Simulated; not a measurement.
In the unnamed program at the r²SCAN level (PAW), LiSn in the monoclinic phase (P2/m; Li on 2n, Li on 1e, Sn on 2m, Sn on 1a) relaxes to a = 5.200 Å, b = 3.163 Å, c = 7.789 Å, β = 105.1°. Li on 2n has 12 nearest neighbours from 2.99 Å (anticuboctahedral); Li on 1e has 12 nearest neighbours from 3.04 Å (cuboctahedral); Sn on 2m has 12 nearest neighbours from 2.98 Å (anticuboctahedral); Sn on 1a has 12 nearest neighbours from 3.02 Å (cuboctahedral). Its formation energy from the elements is -325 meV/atom, with no fitted shifts.

Electronic character: metallic (no gap).

The first step of the workflow began from a Materials Project structure, measured or hypothetical; the Crystallography Open Database files this formula in space group No. 10, but the cells were not matched. Its standing as an ambient phase is unchecked. The r²SCAN relaxation kept the symmetry of its start; whether a distortion lowers the energy is not shown. Axis ratios of metals converge slowly with the k-mesh, so a and c are less sure than the volume. The references are the lowest solids computed at this level, not always the standard phases. Scalar-relativistic: spin–orbit coupling is off unless named, which matters more the heavier the elements.

Potentials: the later of the program's two PAW sets.
